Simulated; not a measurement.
With PBEsol (plane waves, PAW), HfO2 in the orthorhombic phase (Pbca; Hf on 8c, O on 8c, O on 8c) relaxes to a = 5.046 Å, b = 9.981 Å, c = 5.218 Å. O on 8c has 3 nearest neighbours from 2.04 Å (trigonal planar). Against the elements it lies at -3.51 eV/atom, with no fitted shifts.

The Kohn–Sham gap is 4.23 eV (indirect). Electrons at the band edge weigh 0.93, 0.93, 2.1 mₑ (principal values).

The bulk modulus is 226 GPa. The elastic constants imply a Debye temperature near 496 K. Born charges are Hf +5.24, O -2.65 to -2.59 e.

The workflow started from a Materials Project entry (that database holds measured and hypothetical structures alike); the Crystallography Open Database files this formula in space group No. 61, but the cells were not matched. It is not the phase usual at ambient conditions (space group No. 14, 29). Symmetry was held in the PBEsol relaxation; its stability against distortions is not shown here. The run is not spin-polarised. The references are the lowest solids computed at this level, not always the standard phases (solids in place of the gases). Spin–orbit coupling is left out wherever it is not named.

Potentials: the later of the program's two PAW sets.
